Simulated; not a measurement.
# CaTiN₂, single point

CaTiN₂ is taken in the coordinates of a database entry, unrelaxed (space group Pmmn), 8 atoms in the cell. Forces or pressure are large there, so the entry is far from the computed equilibrium and may be faulty or of a sample under other conditions, or the chosen U doesn't suit it. Source: COD entry 4002732; it may be a high-temperature, high-pressure or metastable form.

All numbers below come from an electronic-structure code, DFT, PBE+U, PAW, plane waves, scalar-relativistic.

The input:

```yaml
crystal:
  lattice:
    - [3.6131, 0.0, 0.0]
    - [0.0, 3.9365, 0.0]
    - [0.0, 0.0, 7.5421]
  atoms:
    - { symbol: Ca, position: [0.0, 0.5, 0.849] }
    - { symbol: Ca, position: [0.5, 0.0, 0.151] }
    - { symbol: Ti, position: [0.0, 0.5, 0.414], spin: 1.0 }
    - { symbol: Ti, position: [0.5, 0.0, 0.586], spin: 1.0 }
    - { symbol: "N", position: [0.5, 0.5, 0.5255] }
    - { symbol: "N", position: [0.0, 0.0, 0.4745] }
    - { symbol: "N", position: [0.0, 0.5, 0.1632] }
    - { symbol: "N", position: [0.5, 0.0, 0.8368] }
magnetization:
  spin_polarized: true
hamiltonian:
  xc: pbe
  pseudopotentials: { kind: paw }
  hubbard: { sites: [{ species: Ti, l: d, u_eff: 3.0 }] }
basis:
  ecutwfc: 420
kpoints:
  mp_grid: { grid: [5, 5, 3] }
scf:
  occupations: { method: fermi_dirac, width: 0.1 }
  lower_state_search: "off"
output:
  forces: true
  stress: true
```

Program output, abridged:

```
Ca: projections on atomic orbitals take those of the free atom [Ne] 3s2 3p6 4s2, of charge +0.00 (hamiltonian.pseudopotentials.projection_atoms); the dataset's partial waves leave at most 2.9e-7 of an orbital's norm unspanned inside its sphere
Ti: projections on atomic orbitals take those of the free atom [Ne] 3s2 3p6 3d2 4s2, of charge +0.00 (hamiltonian.pseudopotentials.projection_atoms); the dataset's partial waves leave at most 4.1e-7 of an orbital's norm unspanned inside its sphere
N: projections on atomic orbitals take those of the free atom [He] 2s2 2p3, of charge +0.00 (hamiltonian.pseudopotentials.projection_atoms); the dataset's partial waves leave at most 9.3e-9 of an orbital's norm unspanned inside its sphere
Pseudopotentials: kind: paw
Pseudopotential: Ca, paw, valence charge 10, recommended cutoff 420 eV (normal), Ca.paw
Pseudopotential: Ti, paw, valence charge 12, recommended cutoff 420 eV (normal), Ti.paw
Pseudopotential: N, paw, valence charge 5, recommended cutoff 420 eV (normal), N.paw
Functional definition: PBE
Crystal: 8 atoms, lattice volume = 107.271 Å³
Basis set: ecut = 420 eV, 2097 PW (Γ), exchange–correlation on 50×54×108 points (8 copies of the dense FFT grid, shifted against one another)
Bands: 41, of which v1, the nominal top of the filled ones, is band 32 counted from 1 (31 counted from 0)
Symmetry: 8 space group operations
Space group: Pmmn (ITA 59), of the structure as read, at distance tolerance 4.8e-5 Å
Magnetic group: BNS 59.405 (UNI 503), of the structure as read, at distance tolerance 4.8e-5 Å
k-points: 18 of 75
Non-local potential: Ca, projectors of the file, l = 0: 3, l = 1: 2, l = 2: 2
Non-local potential: Ti, projectors of the file, l = 0: 3, l = 1: 2, l = 2: 3, l = 3: 1
Non-local potential: N, projectors of the file, l = 0: 2, l = 1: 2, l = 2: 1
Initial density: superposition of atomic densities (chi_scale 0.1, normalization cell, long waves kept (reshape's long-wave potential 0.45 eV rms))
Starting moments: Σ|m| = 2 μB on 2 of 8 sites
Initial wavefunctions: pseudopotential atomic-orbital guess
Functional: x = pbe(κ = 0.804, μ = 0.2195149727645171), c = pbe(β = 0.06672455060314922)
SCF iter   1: F=—  HF=-10177.836721 eV  |F-HF|=—  |Δ(HF+E_count)|=         —  Δρ=7.31e-2 (↑7.31e-2 ↓4.44e-2)  dr2=1.94e1  dr2_m=1.13e0  M=0.000 μB ∫|m|=0.558 μB  β_m=0.30  ethr=3.10e-3  ⟨swp⟩=11.3  Hψ=8309  notcnv=0
preconditioner: auto → Resta (q_TF=auto, 2.503 Å⁻¹)  ε∞=4.0  [insulator: Δε(μ)=1.391 eV  Ē_g=13.793 eV  σ=0.100 eV  W_gap=1.00  n_scr=38 (ndim 8)  ℏωp=23.8 eV  f_vac=0.000  D(μ)=0.00/eV (n_scr^D=0)  ε∞_Penn≈4.0]
spin=Collinear: Resta preconditioning applied to the charge; magnetization (m = ρ↑ − ρ↓) channel mixes plain (no charge-response kernel on spin).
SCF iter   2: F=—  HF=-10174.621031 eV  |F-HF|=—  |Δ(HF+E_count)|=    3.22e0  Δρ=3.50e-2 (↑3.50e-2 ↓2.78e-2)  dr2=3.51e0  dr2_m=5.07e-1  M=0.001 μB ∫|m|=0.677 μB  β_m=0.30  ethr=3.10e-3  ⟨swp⟩=4.8  Hψ=3900  notcnv=0  defer=48
SCF iter   3: F=—  HF=-10174.283749 eV  |F-HF|=—  |Δ(HF+E_count)|=   3.37e-1  Δρ=2.56e-2 (↑1.80e-2 ↓2.56e-2)  dr2=7.82e-1  dr2_m=2.38e-1  M=0.010 μB ∫|m|=0.706 μB  β_m=0.30  ethr=3.10e-3  ⟨swp⟩=4.8  Hψ=3061  notcnv=0  defer=51
SCF iter   4: F=—  HF=-10174.359740 eV  |F-HF|=—  |Δ(HF+E_count)|=   7.60e-2  Δρ=1.85e-2 (↑1.85e-2 ↓1.23e-2)  dr2=6.31e-1  dr2_m=1.59e-1  M=0.001 μB ∫|m|=0.521 μB  β_m=0.30  ethr=1.22e-3  ⟨swp⟩=4.7  Hψ=3049  notcnv=0  defer=47
SCF iter   5: F=—  HF=-10174.386448 eV  |F-HF|=—  |Δ(HF+E_count)|=   2.67e-2  Δρ=1.26e-2 (↑7.26e-3 ↓1.26e-2)  dr2=2.28e-1  dr2_m=7.85e-2  M=0.005 μB ∫|m|=0.510 μB  β_m=0.30  ethr=9.85e-4  ⟨swp⟩=5.4  Hψ=2874  notcnv=0  defer=54
SCF iter   6: F=—  HF=-10174.407569 eV  |F-HF|=—  |Δ(HF+E_count)|=   2.11e-2  Δρ=7.90e-3 (↑6.85e-3 ↓7.90e-3)  dr2=1.30e-2  dr2_m=5.10e-2  M=0.002 μB ∫|m|=0.410 μB  β_m=0.30  ethr=3.57e-4  ⟨swp⟩=3.5  Hψ=2190  notcnv=0  defer=46
SCF iter   7: F=—  HF=-10174.432184 eV  |F-HF|=—  |Δ(HF+E_count)|=   2.46e-2  Δρ=6.96e-3 (↑6.96e-3 ↓4.61e-3)  dr2=1.82e-2  dr2_m=3.21e-2  M=0.001 μB ∫|m|=0.341 μB  β_m=0.30  ethr=2.03e-5  ⟨swp⟩=2.5  Hψ=2500  notcnv=0  defer=46
Mixer restart at iter 7: flushing history
spin-set hold released at iteration 7 (site moments contracting): the magnetisation degrees of freedom join the quasi-Newton model from the next iteration; the mixer history was flushed
SCF iter   8: F=—  HF=-10174.442377 eV  |F-HF|=—  |Δ(HF+E_count)|=   1.02e-2  Δρ=4.59e-3 (↑4.36e-3 ↓4.59e-3)  dr2=9.93e-4  dr2_m=1.94e-2  M=0.001 μB ∫|m|=0.295 μB  β_m=0.60  ethr=2.03e-5  ⟨swp⟩=2.1  Hψ=1913  notcnv=0  defer=45
SCF iter   9: F=—  HF=-10174.459208 eV  |F-HF|=—  |Δ(HF+E_count)|=   1.68e-2  Δρ=3.30e-3 (↑3.30e-3 ↓1.67e-3)  dr2=6.99e-3  dr2_m=5.63e-3  M=0.000 μB ∫|m|=0.186 μB  β_m=0.76  ethr=1.55e-6  ⟨swp⟩=3.0  Hψ=3002  notcnv=0  defer=46
SCF iter  10: F=—  HF=-10174.464185 eV  |F-HF|=—  |Δ(HF+E_count)|=   4.98e-3  Δρ=8.85e-4 (↑5.72e-4 ↓8.85e-4)  dr2=2.86e-4  dr2_m=4.78e-4  M=0.000 μB ∫|m|=0.067 μB  β_m=0.87  ethr=1.55e-6  ⟨swp⟩=2.5  Hψ=2427  notcnv=0  defer=46
SCF iter  11: F=—  HF=-10174.464732 eV  |F-HF|=—  |Δ(HF+E_count)|=   5.46e-4  Δρ=5.01e-4 (↑5.01e-4 ↓1.46e-4)  dr2=2.88e-4  dr2_m=8.04e-5  M=-0.000 μB ∫|m|=0.028 μB  β_m=0.93  ethr=4.47e-7  ⟨swp⟩=2.9  Hψ=2626  notcnv=0  defer=46
SCF iter  12: F=—  HF=-10174.464798 eV  |F-HF|=—  |Δ(HF+E_count)|=   6.65e-5  Δρ=8.95e-5 (↑8.95e-5 ↓7.99e-5)  dr2=2.43e-5  dr2_m=2.05e-6  M=-0.000 μB ∫|m|=0.004 μB  β_m=0.83  ethr=4.47e-7  ⟨swp⟩=2.0  Hψ=2014  notcnv=0  defer=46
SCF iter  13: F=—  HF=-10174.464794 eV  |F-HF|=—  |Δ(HF+E_count)|=   4.43e-6  Δρ=4.35e-5 (↑4.35e-5 ↓3.99e-5)  dr2=6.06e-6  dr2_m=3.79e-7  M=-0.000 μB ∫|m|=0.001 μB  β_m=0.77  ethr=3.80e-8  ⟨swp⟩=2.0  Hψ=2039  notcnv=0  defer=46
SCF iter  14: F=—  HF=-10174.464793 eV  |F-HF|=—  |Δ(HF+E_count)|=   4.37e-7  Δρ=1.59e-5 (↑1.56e-5 ↓1.59e-5)  dr2=8.30e-7  dr2_m=7.46e-8  M=-0.000 μB ∫|m|=0.001 μB  β_m=0.86  ethr=9.48e-9  ⟨swp⟩=2.0  Hψ=1920  notcnv=0  defer=46
iter 15 did not close the SCF: its close was put off for a magnetic moment that had not settled (scf_convergence_deferred on its scf_iter line)
SCF iter  15: F=-10174.464793 eV  HF=-10174.464793 eV  |F-HF|=8.77e-10  |Δ(HF+E_count)|=   3.41e-8  Δρ=2.88e-6 (↑2.88e-6 ↓2.06e-6)  dr2=7.16e-9  dr2_m=4.60e-9  M=-0.000 μB ∫|m|=0.000 μB  β_m=0.93  ethr=1.56e-10  ⟨swp⟩=12.9  Hψ=7886  notcnv=0
iter 16 did not close the SCF: its close was put off for a magnetic moment that had not settled (scf_convergence_deferred on its scf_iter line)
SCF iter  16: F=-10174.464793 eV  HF=-10174.464793 eV  |F-HF|=5.28e-11  |Δ(HF+E_count)|=   6.36e-9  Δρ=5.55e-7 (↑5.55e-7 ↓3.88e-7)  dr2=3.22e-10  dr2_m=1.66e-10  M=-0.000 μB ∫|m|=0.000 μB  β_m=0.95  ethr=1.12e-11  ⟨swp⟩=1.0  Hψ=3843  notcnv=0
SCF iter  17: F=-10174.464793 eV  HF=-10174.464793 eV  |F-HF|=6.91e-11  |Δ(HF+E_count)|=  2.31e-10  Δρ=1.51e-7 (↑1.51e-7 ↓1.46e-7)  dr2=8.57e-11  dr2_m=7.07e-12  M=-0.000 μB ∫|m|=0.000 μB  ethr=1.00e-12  ⟨swp⟩=1.0  Hψ=3841  notcnv=0
WARN: the starting moments were not kept: the SCF closed with an absolute magnetisation of 4.2e-6 μB, where they sum to 2 μB in size (2 sites). That is at most 0.1 of that sum. Measured as dr2_m measures the in/out step, that magnetisation stands 2.5e-12 eV from none, at or under the dr2_threshold of 1.0e-7 eV: it is no larger than a step whose dr2_m would equal this threshold. The system may hold no moment; this SCF shows only that its start led to no more than that. [...]
SCF 1 converged in 17 iterations: F = -10174.464793 eV  dr2 = 8.57e-11
  greatest PAW one-centre occupation: 0.999 electrons in one spin orbital (limit 2), on the Ti atom at site 3 (counted from 0), in its partial waves of l = 0
SCF converged after 17 iterations
Magnetization: -0.0000 μB (32.0000 up, 32.0000 down)
Absolute magnetization: 0.0000 μB (∫|ρ↑−ρ↓|, with the PAW one-centre terms)
Spin contamination: 0.0000 ħ² per cell (⟨S²⟩ above its minimum at these occupations)
Per-site moments (μB) at R_I (Å): [(3.3071e-8, 0.9775), (3.3071e-8, 0.9775), (-7.7167e-8, 0.7802), (-7.7167e-8, 0.7802), (7.2725e-7, 0.8219), (7.2725e-7, 0.8219), (-5.2053e-7, 0.7802), (-5.2053e-7, 0.7802)]
Free energy (F): -10174.464793 eV
Harris-Foulkes:  -10174.464793 eV  (|F-HF|=6.91e-11)
Internal energy: -10174.463935 eV  (E = F + TS)
E sigma→0 (E₀):  -10174.464364 eV
Entropy (-TS):   -0.000859 eV (-0.107 meV/atom)
Fermi energy:    10.541615 eV
--- Per-component energies (eV) ---
  E_band       = -551.028177
  E_kinetic    = 1629.325291
  E_local      = -4462.224962  (includes V_loc(G=0)·N_el)
  E_nonlocal   = 317.282948
  E_hartree    = 1701.146057
  E_xc         = -715.993330
  E_vxc        = -899.991930  (∫ρ·V_xc dr)
  E_hubbard    = 5.603050  (on-site DFT+U / exact-exchange correction)
  E_vhub       = 3.491841  (the Hubbard potential's part of the band-sum identity)
  E_paw        = -4316.812613  (= ΣΔE_a)
  E_vpaw       = -541.203852  (= ΣTr[D̂ρ^β])
  E_aug_tail   = 0.000619  (compensation charges beyond the density's cutoff)
  E_ewald      = -4332.790994
  E_smearing   = -0.000859  (= −TS)
  E_closure    = 0.000000  (closes the sum)
  Σ components = -10174.464793   (vs F -10174.464793, Δ=0.00e0)
--- Forces (eV/Å), atoms counted from 1 ---
  atom   1  Ca     0.00000000     0.00000000     0.36136061
  atom   2  Ca     0.00000000     0.00000000    -0.36136061
  atom   3  Ti     0.00000000     0.00000000    -1.87790025
  atom   4  Ti     0.00000000     0.00000000     1.87790025
  atom   5  N      0.00000000     0.00000000     0.24424470
  atom   6  N      0.00000000     0.00000000    -0.24424470
  atom   7  N      0.00000000     0.00000000     0.76945598
  atom   8  N      0.00000000     0.00000000    -0.76945598
  max |Σ_I F_I| component: 0.00e0 eV/Å
--- Stress (GPa, compression-positive) ---
        5.390175       0.000000       0.000000
        0.000000       2.871311       0.000000
        0.000000       0.000000      -0.199459
  P = ⅓ Tr σ = 2.6873 GPa (26.873 kbar)
```

The program warns that the starting moments weren't kept.

The run took 8.8 s on 2 threads of x86-64 server CPU, with other jobs on the host, peak memory 0.57 GiB.
